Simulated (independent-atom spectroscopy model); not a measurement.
Model calculation of the refractive index n = 1 − δ + i β from Henke atomic scattering factors, independent atoms; the tables cover 30 eV to 30 keV.

The intended calculation: NdAsSe, density 6.89 g/cm³, photon energy 5414.7 eV.

Question: This was typed. What does the program do?

```yaml
formula: NdAsSe
density: 6.89   # g/cm3
photon_energy: 100000   # eV
```

Answer: It refuses the input: photon energy outside the tables. The typed 100000 eV is above 30 keV. The sound input gives δ = 3.900e-05 and β = 2.984e-06.
